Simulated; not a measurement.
# How the functional changes AcS (WC-type start)

The compound was started in one structure type and brought to zero pressure at each level (plane-wave PAW code unnamed, Gaussian smearing of 0.05 eV, scalar-relativistic unless SOC, spin–orbit coupling, is named).

The start came from a table of structure types; no claim is made that the compound takes it.

The cell at PBEsol (neighbours within 15 % of each site's shortest distance, so a longer bond may be listed from one end only): Symmetry: P-6m2, No. 187, hexagonal system. The conventional cell has a = 4.036 Å, b = 4.036 Å, c = 3.931 Å, α = 90.00°, β = 90.00°, γ = 120.00°. Around Ac (site symmetry -6m2) lie 6 S at 3.05 Å. S (site symmetry -6m2) has 6 Ac at 3.05 Å as nearest neighbours.

| level | cutoff (eV) | k-mesh | final group | a (Å) | c (Å) | V (Å³/atom) | gap (eV) | B0 (GPa) | E_f (eV/atom) |
| --- | --- | --- | --- | --- | --- | --- | --- | --- | --- |
| PBEsol | 600 | 10×10×8 | P-6m2 | 4.036 | 3.931 | 27.73 | metal | 67 | -1.86 |
| r²SCAN | 600 | 10×10×8 | P-6m2 | 4.097 | 4.007 | 29.13 | metal | 64 | -2.06 |

Estimate the row for PBE (600 eV, 10×10×8 mesh).

final group P-6m2, a (Å) 4.096, c (Å) 3.989, V (Å³/atom) 28.99, gap (eV) metal, B0 (GPa) 61, E_f (eV/atom) -1.80.

Volumes against PBE: PBEsol −4.3 %, r²SCAN +0.5 %. PBEsol < PBE is the usual order of volumes: a stronger gradient correction lowers the energy of inhomogeneous, expanded densities and so lengthens the bonds (here 1.5 % in length from PBEsol to PBE, a third of the change in volume). Of these two, the larger cell is the softer: stretching the PBEsol crystal to the PBE volume along its own (Murnaghan) curve would take its modulus to B0 (V0/V)^B0′ = 67 × (27.73/28.99)^4.1 = 56 GPa, against 61 GPa found, so volume alone would soften it more than is found. The formation energy spans 0.26 eV/atom over the functionals (r²SCAN lowest, PBE highest); the spread holds the functional's effect on the elements as well as on the compound.

The heavy elements are treated without spin–orbit coupling. The PAW datasets are PBE ones. E_f is the formation energy from the elements run alike, at 0 K, without zero-point energy or dispersion between the molecules, chains or layers of the solid elements; it is good to about 0.01 eV/atom as a calculation.

All runs used the PAW datasets of the set soft_2.

Wall times with 2 atoms in the input, where recorded: PBEsol fixed-volume relaxation (4 runs), 14 to 17 s each on 4 threads; PBEsol single point, 17 s on 4 threads; r2SCAN fixed-volume relaxation (5 runs), 26 to 38 s each on 2 threads; r2SCAN single point, 40 s on 2 threads; PBE fixed-volume relaxation (7 runs), 36 to 52 s each on 2 threads; PBE single point, 77 s on 2 threads. The processor wasn't recorded. Launch command of the longest: `dft run input.yaml --threads 2 --pin off --max-ram 2662MiB --backend cpu --events-out ev --progress --plain --runs-dir out`. This isn't a like-for-like benchmark. The program was a development build.
